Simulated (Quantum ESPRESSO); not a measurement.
```
ZrO2
1.0
   -2.00760     2.00760     5.34588
    2.00760    -2.00760     5.34588
    2.00760     2.00760    -5.34588
Zr O
2 4
Cartesian
  0.00000   0.00000   0.00000
  0.00000   2.00760   2.67294
  0.00000   0.00000   8.53620
  0.00000   2.00760   0.51737
  0.00000   2.00760   4.82851
  0.00000   0.00000   2.15557
```
The geometry is a computed Materials Project entry, not a measured one. It is ZrO2 in I4₁/amd; whether this form has been observed was not checked. Stability against distortions was not tested. The run has no spin polarisation.

A lattice sum over point charges, one formal value an element (Zr +4, O -2), with no Sternheimer factor, costs far less than a self-consistent run. Taken along the main axis of each site's self-consistent tensor, it gives:

```json
[
 {"site": "Zr (atoms 1, 2)", "V along that axis, point charges (a.u.)": "0.014"},
 {"site": "O (atoms 3, 4, 5, 6)", "V along that axis, point charges (a.u.)": "0.144"}
]
```

**Question.** How do the values of PBE PAW (JTH datasets; density from pw.x of a modified build of Quantum ESPRESSO, gradients reconstructed from it by a script) compare?

**Answer.** 
```
site  Vzz, PAW (a.u.)  PAW over point charges
----  ---------------  ----------------------
Zr              0.246                      17
O               0.046                     0.3
```
  Cores are frozen. Against all-electron runs on small test molecules, this scheme's |Vzz| missed by −2 to +6 % on O. Zr had no test against all-electron runs.
